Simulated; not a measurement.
GaRu3C (anti-perovskite, space group No. 221), the unnamed program at the PBE level (PAW), all energies at zero smearing, with the estimated change up to a 700 eV cutoff added, with one set of potentials and settings (totals compare only within such a set). Cell of 5 atoms (1 Ga, 3 Ru, 1 C): -21669.810 eV.

| element | reference phase | E (eV/atom) |
|---|---|---|
| Ga | Cmce, 4 atoms in the cell | -3783.0259 |
| Ru | P6_3/mmc, 2 atoms in the cell | -5878.7331 |
| C | P6_3/mmc, 4 atoms in the cell | -250.9463 |

Formation energy per atom, worked out: (-21669.810 − 1×(-3783.0259) − 3×(-5878.7331) − 1×(-250.9463))/5 = 0.072 eV/atom (7 kJ per mol of atoms), at 0 K, without zero-point energy or fitted corrections.

Space group Pm-3m (anti-perovskite). The start of the workflow was typed in or built on a structure type; neither database checked (COD, Materials Project) lists it. Whether it is the stable phase at ambient conditions was not checked. The PBE relaxation kept the symmetry of its start; its stability against distortions is not shown here. The run is not spin-polarised. The references are the lowest solids computed at this level, not always the standard phases.

Potentials: the earlier of the program's two PAW sets.
